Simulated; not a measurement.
CsF (rock salt, Fm-3m), plane-wave PAW LDA: ε∞ = 2.53, cell volume 49.06 Å³. Infrared-active transverse modes:

```json
[
 {"ω_TO (cm⁻¹)": "136.1", "oscillator strength S_xx (e²/amu)": "0.1113"}
]
```

Compute the static dielectric constant.

Each mode adds (4.921e7/V) S/ω²: 6.03. So ε0 = 8.56.

What LO frequency does the Lyddane–Sachs–Teller relation give?

ω_LO = ω_TO √(ε0/ε∞) = 250 cm⁻¹.

Symmetry was held in the LDA relaxation; phonons on a q-mesh show no instability. Spin–orbit coupling is left out wherever it is not named.

Potentials: the later of the program's two PAW sets.
